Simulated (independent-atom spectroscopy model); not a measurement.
Calculated for a thin film: kinematic factor at the mean atomic weight, Rutherford cross section in the laboratory frame with L'Ecuyer screening, area = atoms × cross section. Energy loss, isotope splitting and nuclear resonances are left out, resolution is ideal, and atoms about as light as the ion give no peak. Conditions: 0.3 MeV ¹H ions, scattering angle 170°.

Problem. Which composition gives this spectrum?

```
energy (keV)  relative intensity
       288.9                33.3
       292.8                69.3
       294.2               100.0
```

In this model the signal per atom, relative to the largest, is 0.333 for the peak at 288.9, 0.693 for the peak at 292.8, 1.00 for the peak at 294.2.

A. Ho₂TlPd₂
B. Ho₂Tl₂Pd₃
C. HoTlPd
D. Ho₂TlPd

Solution. C. Assignments: 288.9 Pd, 292.8 Ho, 294.2 Tl. Intensity over signal per atom gives Pd 33.3/0.333 ≈ 100, Ho 69.3/0.693 ≈ 100, Tl 100.0/1.00 ≈ 100, in the ratio 1 : 1 : 1.
